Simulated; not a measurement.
Problem. Name crystals whose computed values (the unnamed program at the PBEsol level (PAW)) fall in these windows: HSE06 gap (eV) 1.5 to 2.1; B₀ by P(V) fit (GPa) 110 to 160; electron conductivity mass (mₑ) 0.98 to 1.2.

Solution. 

| crystal | HSE06 gap (eV) | B₀ by P(V) fit (GPa) | electron conductivity mass (mₑ) |
|---|---|---|---|
| PtS, P4_2/mmc (Pt on 2c, S on 2e) | 1.85 | 137 | 1.1 |
Others may fit too.

Standing as an ambient phase not checked: PtS, P4_2/mmc (Pt on 2c, S on 2e). The cell was relaxed under the symmetry of its start. Rows with no word on spin ran without spin polarisation. Spin–orbit coupling is left out wherever it is not named.

Potentials: the later of the program's two PAW sets.
